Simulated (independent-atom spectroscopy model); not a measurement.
Simulated ion backscattering from a thin film (Rutherford cross sections with L'Ecuyer screening, mean atomic weights, no energy loss or resonances); ideal resolution, and atoms about as light as the ion give no peak. Conditions: 3 MeV ⁷Li ions, scattering angle 150°.

Problem. Which composition gives this spectrum?

```tsv
energy (keV)	relative intensity
515	2.6
2540	89.5
2647	100.0
```

In this model the signal per atom, relative to the largest, is 0.00650 for the peak at 515, 0.597 for the peak at 2540, 1.00 for the peak at 2647.

A. Gd₂BiO₂
B. GdBi₄O₈
C. Gd₃Bi₂O₈
D. Gd₃BiO₃

Solution. C. Assignments: 515 O, 2540 Gd, 2647 Bi. Intensity over signal per atom gives O 2.6/0.00650 ≈ 400, Gd 89.5/0.597 ≈ 150, Bi 100.0/1.00 ≈ 100, in the ratio 8 : 3 : 2.
